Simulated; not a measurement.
Data:

Mg2Ge:
```cif
data_Ge4Mg8
_chemical_formula_sum 'Ge4 Mg8'
_space_group_name_H-M_alt 'Fm-3m'
_space_group_IT_number 225
_space_group_name_Hall '-F 4 2 3'
_cell_length_a 6.36694
_cell_length_b 6.36694
_cell_length_c 6.36694
_cell_angle_alpha 90.000
_cell_angle_beta 90.000
_cell_angle_gamma 90.000
loop_
_atom_site_label
_atom_site_type_symbol
_atom_site_symmetry_multiplicity
_atom_site_Wyckoff_symbol
_atom_site_fract_x
_atom_site_fract_y
_atom_site_fract_z
_atom_site_occupancy
Ge1 Ge 4 a 0.00000 0.00000 0.00000 1
Mg1 Mg 8 c 0.25000 0.25000 0.25000 1
```
(The calculation used a cell of 3 atoms; values per cell refer to that cell.)

This is the r²SCAN-relaxed structure.

### Question
All from plane-wave PAW r²SCAN, unless another level is named. Predict the hole effective mass with spin–orbit coupling, band 2 of 2 at the edge.

### Answer
0.14 along [100], 0.11 along [110], 0.11 along [111] (mₑ).

### Question
Predict the hole effective mass, band 2 of 3 at the edge.

### Answer
0.34 along [100], 0.34 along [110], 0.94 along [111] (mₑ).

### Question
Give the band gap.

### Answer
0.44 eV (indirect).

### Question
And the conduction-band minimum?

### Answer
at X (3 equivalent valleys).

The cell was relaxed with r²SCAN under the symmetry of its start; of distortions, only those at the zone centre were tested. Scalar-relativistic: spin–orbit coupling is off unless named, which matters more the heavier the elements.

Potentials: the later of the program's two PAW sets.
